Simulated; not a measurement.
**ScB₂: stable or not**

The cell was reached from a generator's guess, though it ends in a space group that the Crystallography Open Database lists for this formula.

These are results of DFT PBE, scalar-relativistic, plane waves, PAW, not measurements. Plane waves to 420 eV, an 18×18×14 mesh through Γ for the 3-atom cell and 0.10 eV Gaussian smearing; no spin polarisation.

```
Sc B
1.0
     3.14238    0.00000    0.00000
    -1.57119    2.72138    0.00000
     0.00000    0.00000    3.52390
Sc B
1 2
Direct
  0.00000 0.00000 0.50000
  0.33333 0.66667 0.00000
  0.66667 0.33333 0.00000
```

The zero of energy is the elements' standard structures at the same level; no fitted shifts are applied.

Question: These tests were run: energy against the elements; phonons at Γ; elastic tensor. What do they show?

Answer:

```csv
test,result
energy against the elements,−0.84 eV/atom
phonons at Γ,lowest optical mode 411 cm⁻¹
elastic tensor,least eigenvalue 182 GPa
```

It fails none of these tests. Whether a mixture of other phases lies lower isn't tested here. Phonons away from Γ weren't computed.

The run for the phonons used an 18×18×14 k mesh and Fermi–Dirac smearing of 0.15 eV. The run for the elastic tensor used an 18×18×14 k mesh and Fermi–Dirac smearing of 0.15 eV.

Wall times, where recorded: PBE single point (2 runs, 3 atoms), 0.54 to 1.7 s each; PBE cell relaxation (3 runs, 3 atoms), 1.2 to 19 s each; PBE phonon run, 62 s; PBE elastic-constant run (3 atoms), 3.6 min. They ran on one thread of Intel Xeon 6975P-C (Granite Rapids). This isn't a like-for-like benchmark. The hosts were shared with other jobs. The program was a development build.
